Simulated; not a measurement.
# Pb on a Si site in Si, calculated

Computed with a plane-wave PAW code (scalar-relativistic, PAW set soft_2): PBE, no spin polarisation, 420 eV cutoff, k-mesh 2×2×2 shifted by half a step.

The relaxed host crystal (Kohn–Sham gap 0.61 eV):

```
CELL_PARAMETERS angstrom
0.00000 2.73505 2.73505
2.73505 0.00000 2.73505
2.73505 2.73505 0.00000
ATOMIC_POSITIONS crystal
Si 0.25000 0.25000 0.25000
Si 0.00000 0.00000 0.00000
```

Supercell of 32 atoms, rows of the matrix [[1,-3,1],[1,1,-3],[1,1,1]] times the cell vectors; Pb on a Si site at (0.250, 0.250, 0.250) in fractions of the cell above. Atoms are relaxed at the host's cell.

Distances from the Pb atom (Å), by shell of the perfect crystal:

| shell | perfect crystal | relaxed, charge 0 |
| --- | --- | --- |
| 4 Si | 2.37 | 2.59 |

```tsv
charge	gap of the cell on the mesh (eV)	carriers
0	1.06	none in the bands
```

On this mesh the host's own supercell has a gap of 1.39 eV.


Caveats: semilocal functionals make gaps too small, which shifts levels too; small supercell, so energies and levels can be off by tenths of an eV; the atoms kept the symmetry of the start, so a distorted state could lie lower.

Cost: 4 of the runs behind this (inputs of 2 to 32 atoms) took 0.57 to 6.5 s of wall time each, on 8 threads of Intel Xeon 6975P-C (Granite Rapids). Among them: PBE cell relaxation (2 atoms), 0.57 s; PBE relaxation (32 atoms), 6.5 s. The times give a sense of scale, and aren't a controlled comparison. The machines were shared, so the times are rough. The program was a development build.
